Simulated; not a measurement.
Polymorphs of Re, each relaxed with PBEsol in a plane-wave PAW code:

A: P-6m2
a = 2.7514 Å, b = 2.7514 Å, c = 17.7625 Å, α = 90.00°, β = 90.00°, γ = 120.00°

```tsv
atom	site	symmetry	x	y	z
Re	2g	3m.	0.0000	0.0000	0.3750
Re	2h	3m.	0.3333	0.6667	0.2503
Re	2g	3m.	0.0000	0.0000	0.1251
Re	1c	-6m2	0.3333	0.6667	0.0000
Re	1f	-6m2	0.6667	0.3333	0.5000
```

B: diamond (Fd-3m)
a = b = c = 5.594 Å, α = β = γ = 90.00°

```csv
atom,site,symmetry,x,y,z
Re,8b,-43m,0.5000,0.5000,0.5000
```

Problem. Order them by energy per atom at 0 K (lowest first) at the level PBEsol.

Solution. A (+0 meV/atom), B (+1808 meV/atom)

Typed or built starts, not in the databases checked: A; B. Not the usual ambient phase: A; B. Unstable at this level: B. All cells were relaxed under the symmetry of their starts (and spin orders); stability against distortions was not tested throughout. Rows with no word on spin ran without spin polarisation. Scalar-relativistic: spin–orbit coupling is off unless named, which matters more the heavier the elements.

Energies hold the estimated change up to a 700 eV cutoff; steps of a few meV lie near the error of the meshes.

Potentials: the earlier of the program's two PAW sets. The files were generated under PBE; for other functionals the program regenerates the frozen cores, and for LDA and PBEsol the local potential too.
